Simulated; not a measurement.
Simulated powder pattern, Co Kα, λ = 1.79026 Å (kinematic, ideal powder, no thermal factors, no anomalous dispersion; the 30 strongest lines at most, above 1 %, up to 2θ = 90°):

```csv
2θ (°),I/Imax (%)
15.40,28
31.09,18
41.69,22
42.46,22
47.41,19
48.25,100
52.91,9.8
64.95,14
72.14,13
76.11,19
78.22,2.0
84.15,2.7
84.47,6.9
88.89,13
```

The pattern belongs to a structure relaxed with DFT-PBE with PAW potentials.

**Question.** Which compound is it?
(A) Al, P-3m1 (Pearson symbol hP11)
(B) RuS2, Pa-3 (Ru on 4a, S on 8c)
(C) AlRu2C, P6_3/mmc (Al on 2d, Ru on 4f, C on 2a)
(D) C, graphite

**Answer.** C, AlRu2C, P6_3/mmc (Al on 2d, Ru on 4f, C on 2a)

**Question.** Give the lattice parameters.

**Answer.** a = 2.904 Å, c = 13.359 Å.

The start of the workflow was typed in or built on a structure type; neither database checked (COD, Materials Project) lists it. Its standing as an ambient phase is unchecked. The cell was relaxed with PBE under the symmetry of its start; its stability against distortions is not shown here. No spin polarisation was allowed.

Potentials: the earlier of the program's two PAW sets.
